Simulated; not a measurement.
**Two inputs for BaTiO3 with a Ba vacancy**

This input was run with an electronic-structure code:

```yaml
crystal:
  lattice:
    - [-4.006, 4.006, 4.006]
    - [4.006, -4.006, 4.006]
    - [4.006, 4.006, -4.006]
  atoms:
    - { symbol: Ba, position: [0.0, 0.0, 0.5] }
    - { symbol: Ba, position: [0.0, 0.5, 0.0] }
    - { symbol: Ba, position: [0.5, 0.0, 0.0] }
    - { symbol: Ti, position: [0.0, 0.0, 0.0] }
    - { symbol: Ti, position: [0.5, 0.5, 0.0] }
    - { symbol: Ti, position: [0.5, 0.0, 0.5] }
    - { symbol: Ti, position: [0.0, 0.5, 0.5] }
    - { symbol: O, position: [0.0, 0.25, 0.25] }
    - { symbol: O, position: [0.5, 0.75, 0.25] }
    - { symbol: O, position: [0.5, 0.25, 0.75] }
    - { symbol: O, position: [0.0, 0.75, 0.75] }
    - { symbol: O, position: [0.25, 0.0, 0.25] }
    - { symbol: O, position: [0.75, 0.5, 0.25] }
    - { symbol: O, position: [0.75, 0.0, 0.75] }
    - { symbol: O, position: [0.25, 0.5, 0.75] }
    - { symbol: O, position: [0.25, 0.25, 0.0] }
    - { symbol: O, position: [0.75, 0.75, 0.0] }
    - { symbol: O, position: [0.75, 0.25, 0.5] }
    - { symbol: O, position: [0.25, 0.75, 0.5] }
total_charge: -2
kpoints:
  mp_grid: { grid: [3, 3, 3] }
scf:
  occupations: { method: fermi_dirac, width: 0.01 }
hamiltonian:
  xc: rpbe
  pseudopotentials: { kind: paw }
output:
  forces: true
  stress: true
  populations: true
  efg:
    quadrupole_moments_barn: { Ba: 0.236, Ti: 0.247, O: -0.02558 }
    contact_densities: true
basis:
  ecutwfc: "18.4 Ry"
```

It converged. Of its output the block on the nuclei alone is shown, without the SCF iterations, energies, forces and stress (one atom of each set):

```
--- PAW observables at the nuclei: V_zz in 10²¹ V/m², potentials from the cell's mean, atoms counted from 1 ---
  atom   1  Ba V_zz =    -2.132825   η = 0.0000   by run symmetry: allowed   C_q = -12.1709 MHz
            electrostatic potential = -9625.336207 V   contact ρ = 2066542.352374 e/Å³
  atom   4  Ti V_zz =    -0.100266   η = 0.0000   by run symmetry: allowed   C_q = -0.5988 MHz
            electrostatic potential = -2525.495002 V   contact ρ = 56830.982940 e/Å³
  atom   8  O  V_zz =    +2.564504   η = 0.4658   by run symmetry: allowed   C_q = -1.5862 MHz
            electrostatic potential = -622.955373 V   contact ρ = 2162.583964 e/Å³
```

**Question.** Can these gradients be trusted, and how do they compare with a run on standard settings?

**Answer.** Not as converged values. Against the standard input the change is `hamiltonian.xc`: pbe → rpbe; `basis.ecutwfc`: not typed → 18.4 Ry. A site carries the number of its first atom; V_zz in 10²¹ V/m².

```csv
site,V_zz standard,η standard,V_zz here,η here
Ba,-2.13,0.00,-2.13,0.00
Ti,-0.083,0.00,-0.10,0.00
O,2.84,0.49,2.56,0.47
```

The largest change of V_zz is on O, from 2.84 to 2.56. In per cent, |V_zz| changes by 0 on Ba, -10 on O (all sites that start above 0.5). SCF iterations: 9 and 9. New warnings: cutoff below recommended. In the changed run the cutoff of 250 eV lies below the one recommended for these PAW files, so its values aren't converged ones.

On the reference run: The defect repeats with the cell of 19 atoms, so it feels its images: sites between two images don't show the values beside a lone defect, and zeros or small values of η there can come from the images' arrangement. O carries a gradient in the pure host already, so the values there aren't the defect's effect alone. This high-symmetry form of BaTiO3 is unstable when cold, to polar off-centring of Ti. The symmetry of the cell holds that distortion back, wholly or in part, and it would change the field gradients, the more the larger the distortion. A uniform background compensates the cell's charge. Without spin–orbit coupling (the program notes it for Ba) the gradients can shift by some per cent, and by up to a factor of two, as the program warns. The cell keeps the host's lattice, where the PBE pressure is -10 GPa (in a charged cell this depends on the convention for the mean potential). The neighbours have not yet relaxed around the defect (largest force 0.55 eV/Å), so a real crystal will differ.

Run times: of two timed runs behind this (inputs of 19 atoms), the shorter took 7.3 s of wall time and the longer 13 s, on one thread of Arm Neoverse V2. Launch command: `dft run input.yaml --threads 1 --pin off --max-ram 3072MiB --backend cpu --events-out ev --progress --plain --runs-dir out`. The machines were shared with other jobs. The program was a development build.
